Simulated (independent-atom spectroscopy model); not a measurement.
## X-ray reflectivity of Bi₂Se₃ / Si / Ta / HfO₂ / GaN

Simulated: specular X-ray reflectivity by Parratt recursion with Névot-Croce roughness and Henke factors; no beam divergence or background; θ is the grazing angle of incidence, not 2θ. Photon energy 8047.8 eV; layers from the top.

```tsv
layer	density (g/cm³)	thickness (nm)	roughness of its top (nm)
Bi₂Se₃	6	51.2	0.6
Si	2.04	16.8	0.55
Ta	15.34	4.12	0.66
HfO₂	9.1	3.88	0.49
GaN	6.15	substrate	0.26
```

(θ (°), log₁₀ R): (0.060, -0.01), (0.070, -0.02), (0.080, -0.02), (0.090, -0.02), (0.100, -0.03), (0.110, -0.03), (0.120, -0.03), (0.130, -0.03), (0.140, -0.04), (0.150, -0.04), (0.160, -0.04), (0.170, -0.05), (0.180, -0.05), (0.190, -0.06), (0.200, -0.06), (0.210, -0.07), (0.220, -0.07), (0.230, -0.08), (0.240, -0.09), (0.250, -0.10), (0.260, -0.11), (0.270, -0.12), (0.280, -0.14), (0.290, -0.17), (0.300, -0.21), (0.310, -0.29), (0.320, -0.43), (0.330, -0.54), (0.340, -0.67), (0.350, -1.03), (0.360, -0.79), (0.370, -0.84), (0.380, -1.63), (0.390, -1.09), (0.400, -0.81), (0.410, -1.05), (0.420, -2.74), (0.430, -1.23), (0.440, -0.84), (0.450, -0.88), (0.460, -1.28), (0.470, -1.93), (0.480, -1.21), (0.490, -0.94), (0.500, -0.99), (0.510, -1.33), (0.520, -2.00), (0.530, -1.53), (0.540, -1.21), (0.550, -1.21)

The reflectivity stays below one half from 0.32° on. Away from its ends the grid shows 5 minima deeper than 0.02 in log₁₀ R, and log₁₀ R is -1.2 at 0.55°.
